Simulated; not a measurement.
Phonons of Th2N3 in the La2O3-type structure

Computed with an electronic-structure code (plane waves, PAW, 420 eV cutoff): PBEsol, scalar-relativistic, no spin polarisation, Gaussian smearing of 0.15 eV. The datasets are the program's generated set soft_2.

```cif
data_structure
_symmetry_space_group_name_H-M 'P 1'
_symmetry_Int_Tables_number 1
_cell_length_a 3.8811
_cell_length_b 3.8811
_cell_length_c 6.0425
_cell_angle_alpha 90.000
_cell_angle_beta 90.000
_cell_angle_gamma 120.000
_cell_volume 78.82
loop_
_atom_site_label
_atom_site_type_symbol
_atom_site_fract_x
_atom_site_fract_y
_atom_site_fract_z
_atom_site_occupancy
Th1 Th 0.33333 0.66667 0.24736 1
Th2 Th 0.66667 0.33333 0.75264 1
N1 N 0.00000 0.00000 0.00000 1
N2 N 0.33333 0.66667 0.64194 1
N3 N 0.66667 0.33333 0.35806 1
```

The start was a prototype's sites filled with these elements; the Crystallography Open Database holds the compound in this structure.

Force constants come from finite displacements in a 2×2×2 supercell (the unit cell's 10×10×6 k-mesh, folded to it); the long-range dipole term is not included. Points in reciprocal vectors of this cell: Γ = (0.000, 0.000, 0.000), M = (0.500, 0.000, 0.000), K = (0.333, 0.333, 0.000), A = (0.000, 0.000, 0.500), L = (0.500, 0.000, 0.500), H = (0.333, 0.333, 0.500).

Frequencies at the named points (cm⁻¹, imaginary ones negative):
```
point                                                    ω (cm⁻¹)
    Γ         0 0 0 91 91 171 214 218 218 436 436 443 448 448 468
    M  69 102 103 111 136 164 217 253 265 353 386 414 459 516 552
    K  37 107 107 136 136 153 236 236 251 379 379 438 504 504 507
    A      52 52 80 80 94 132 210 210 247 389 423 423 446 457 457
    L   63 71 102 107 128 172 224 243 250 371 381 388 462 488 577
    H    83 83 92 132 145 145 235 235 247 360 360 421 510 517 517
```

(1) Is the structure dynamically stable along this path, and where does the spectrum end?

(2) What does the harmonic approximation give for the vibrational free energy, entropy and heat capacity?

Answers:

(1) Yes: no branch is imaginary beyond numerical noise. The highest frequency is 577 cm⁻¹, at L. Points that don't fit the supercell are interpolated.

(2) Zero-point energy 49.6 meV/atom.
```json
{"T (K)": "100", "F_vib (meV/atom)": "46.0", "S (J/K per mole of atoms)": "8.7", "C_V (J/K per mole of atoms)": "11.1"}
{"T (K)": "200", "F_vib (meV/atom)": "31.6", "S (J/K per mole of atoms)": "18.8", "C_V (J/K per mole of atoms)": "18.0"}
{"T (K)": "300", "F_vib (meV/atom)": "7.9", "S (J/K per mole of atoms)": "26.7", "C_V (J/K per mole of atoms)": "21.1"}
{"T (K)": "400", "F_vib (meV/atom)": "-23.2", "S (J/K per mole of atoms)": "33.0", "C_V (J/K per mole of atoms)": "22.6"}
{"T (K)": "500", "F_vib (meV/atom)": "-60.2", "S (J/K per mole of atoms)": "38.2", "C_V (J/K per mole of atoms)": "23.4"}
{"T (K)": "600", "F_vib (meV/atom)": "-102.1", "S (J/K per mole of atoms)": "42.5", "C_V (J/K per mole of atoms)": "23.8"}
{"T (K)": "700", "F_vib (meV/atom)": "-148.1", "S (J/K per mole of atoms)": "46.2", "C_V (J/K per mole of atoms)": "24.1"}
{"T (K)": "800", "F_vib (meV/atom)": "-197.7", "S (J/K per mole of atoms)": "49.4", "C_V (J/K per mole of atoms)": "24.3"}
{"T (K)": "900", "F_vib (meV/atom)": "-250.4", "S (J/K per mole of atoms)": "52.3", "C_V (J/K per mole of atoms)": "24.4"}
{"T (K)": "1000", "F_vib (meV/atom)": "-306.0", "S (J/K per mole of atoms)": "54.9", "C_V (J/K per mole of atoms)": "24.5"}
```

The highest mode, 577 cm⁻¹, is worth 830 K. At 300 K the heat capacity has reached 85 % of the classical limit 3R = 24.9 J/K per mole of atoms, since the stiffer modes are still partly frozen out.

The crystal is a metal or nearly so; low and unstable modes depend on mesh and smearing.

It ran for 7.9 min on 4 threads of Arm Neoverse V2 (shared host), peak memory 3.8 GiB.

Scalar-relativistic only: spin–orbit splittings of the heavy atoms' levels are missing.
